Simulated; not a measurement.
Ce3Sn:
```
Ce3Sn
1.0
    4.87633     0.00000     0.00000
    0.00000     4.87633     0.00000
    0.00000     0.00000     4.87633
Ce Sn
3 1
Direct
  0.50000   0.50000   0.00000
  0.00000   0.50000   0.50000
  0.50000   0.00000   0.50000
  0.00000   0.00000   0.00000
```
The run started spin-polarised and ended ferromagnetic, with the Ce moments parallel and a small opposite moment on Sn.

Relaxed with r²SCAN. Special points in fractions of this cell's reciprocal vectors: Γ (0.000, 0.000, 0.000); X (0.000, 0.500, 0.000); M (0.500, 0.500, 0.000); R (0.500, 0.500, 0.500).

List the band energies nearest the Fermi level at these points for r²SCAN in a plane-wave PAW code.

In eV from the Fermi level; about four levels below and three above (degenerate sets whole), none deeper than 8.9 eV; points with the same levels are listed once.

```tsv
k	below	above
Γ ↑	-0.52 -0.52 -0.52 -0.36	0.10 0.10 0.10
X ↑	-0.40 -0.29 -0.03 -0.03	0.19 0.19 0.45
M ↑	-0.37 -0.37 -0.36 -0.13 -0.07	0.34 0.34 0.36
R ↑	-1.03 -1.03 -1.03 -0.32 -0.32 -0.32	0.37 0.37 0.37
Γ ↓	-0.53 -0.53 -0.53 -0.36 -0.36 -0.36	1.19 1.34 1.34 1.34
X ↓	-1.65 -1.65 -1.28 -0.09	0.69 0.85 1.11
M ↓	-7.14 -2.49 -2.17 -2.17	0.07 0.35 0.35
R ↓	-0.82 -0.82 -0.82 -0.57 -0.57 -0.57	0.69 1.26 1.26
```

Space group Pm-3m (Cu3Au type). The workflow started from a Materials Project entry (that database holds measured and hypothetical structures alike); the Crystallography Open Database files this formula in space group No. 221, but the cells were not matched. Whether it is the stable phase at ambient conditions was not checked. Symmetry was held in the r²SCAN relaxation; whether a distortion lowers the energy is not shown. Magnetic state: ferromagnetic, the only order run, not a proven ground state. Caveat: open 4f shells can settle in a state that is not the lowest. Other orbital occupations within this spin state were not tried. No Hubbard U is applied. Scalar-relativistic: spin–orbit coupling is off unless named, which matters more the heavier the elements.

Potentials: the later of the program's two PAW sets.
